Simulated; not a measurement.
**LuSiN2: competing structures**

The calculation used an electronic-structure code, DFT PBE, scalar-relativistic, plane waves, PAW. All cells share a 420 eV cutoff and Γ-centred k meshes spaced at most about 0.3 Å⁻¹ (about 0.25 or finer for metals, 2π included). No spin polarisation.

Formation energies are uncorrected and refer to the elements' standard structures at the same level (N₂ as a molecule).

All energies are static (0 K, no zero-point motion). Only the structures computed here compete, so a lower one can exist. In P-3m1, P4/mmm at 12.0 Å³/atom, P4/mmm at 11.1 Å³/atom, P4/mmm at 14.7 Å³/atom an odd number of electrons in the primitive cell allows no gap without spin; a larger cell or a magnetic state could open one.

Invented guesses were relaxed alike, and ends that match in structure were merged. ΔE counts from the first row. Coordination counts N atoms around Lu and Si (those within 1.25 times the shortest such distance or 1.15 times the sum of covalent radii; the shortest distance is added where it is long for a bond). The ends were matched against large subsets of the Crystallography Open Database and the Materials Project, so a missing match doesn't prove that a structure is unreported.

| # | reached from | type and space group | atoms | Å³/atom | coordination | ΔE (meV/atom) | gap on mesh (eV) | in databases |
| --- | --- | --- | --- | --- | --- | --- | --- | --- |
| 1 | CoNiAs2 type (P-3m1) | P-3m1 (No. 164) | 4 | 10.3 | Lu 6, Si 6 | 0 | 0.00 | no match |
| 2 | KNaH2 type (P4/mmm) | P4/mmm (No. 123) | 4 | 12.0 | Lu 6, Si 6 from 2.3 Å | 212 | 0.00 | no match |
| 3 | CsFeO2 type (Fd-3m) | Fd-3m (No. 227) | 8 | 14.5 | Lu 12 from 3.2 Å, Si 4 | 466 | 0.00 | no match |
| 4 | random cell | P4/mmm (No. 123) | 4 | 11.1 | Lu 8, Si 8 from 2.4 Å | 864 | 0.00 | no match |
| 5 | CaFeO2 type (P4/mmm) | P4/mmm (No. 123) | 4 | 14.7 | Lu 4, Si 8 from 2.7 Å | 1439 | 0.00 | no match |

The lowest: Space group P-3m1 (No. 164), trigonal, a = 2.932 Å, c = 5.525 Å. Lu has 6 N at 2.43 Å, 2 Si at 2.76 Å and 6 Lu at 2.93 Å; Si has 6 N at 1.97 Å and 2 Lu at 2.76 Å; around N lie 3 Si at 1.97 Å and 3 Lu at 2.43 Å. Its energy over the elements is −0.72 eV/atom. Whether it is stable depends on the other phases of the system, which aren't compared here. An observed structure of this formula, if there is one, may be missing.

```
Lu Si N
1.0
     2.93185    0.00000    0.00000
    -1.46592    2.53905    0.00000
     0.00000    0.00000    5.52477
Lu Si N
1 1 2
Direct
  0.00000 0.00000 0.50000
  0.00000 0.00000 0.00000
  0.66667 0.33333 0.18399
  0.33333 0.66667 0.81601
```

The second: Space group P4/mmm (No. 123), tetragonal, a = 3.232 Å, c = 4.593 Å. Around Lu lie 6 N at 2.29–2.30 Å, 4 Lu at 3.23 Å and 8 Si at 3.24 Å; Si has 6 N at 2.29–2.30 Å, 4 Si at 3.23 Å and 8 Lu at 3.24 Å; N on its first site has 4 Lu at 2.29 Å and 2 Si at 2.30 Å; N on its second site has 4 Si at 2.29 Å and 2 Lu at 2.30 Å. Counting N atoms around Lu and Si, the first has Lu 6, Si 6 and the second has Lu 6, Si 6 from 2.3 Å. Cells relaxed within their symmetry can be saddle points.

```cif
data_structure
_symmetry_space_group_name_H-M 'P4/mmm'
_symmetry_Int_Tables_number 123
_cell_length_a 3.2322
_cell_length_b 3.2322
_cell_length_c 4.5933
_cell_angle_alpha 90.000
_cell_angle_beta 90.000
_cell_angle_gamma 90.000
_cell_volume 47.99
loop_
_atom_site_label
_atom_site_type_symbol
_atom_site_symmetry_multiplicity
_atom_site_Wyckoff_symbol
_atom_site_fract_x
_atom_site_fract_y
_atom_site_fract_z
_atom_site_occupancy
Lu1 Lu 1 c 0.50000 0.50000 0.00000 1
Si1 Si 1 b 0.00000 0.00000 0.50000 1
N1 N 1 a 0.00000 0.00000 0.00000 1
N2 N 1 d 0.50000 0.50000 0.50000 1
```

Some structure types and database cells were kept out of the candidates from the start, so a known form may be missing.
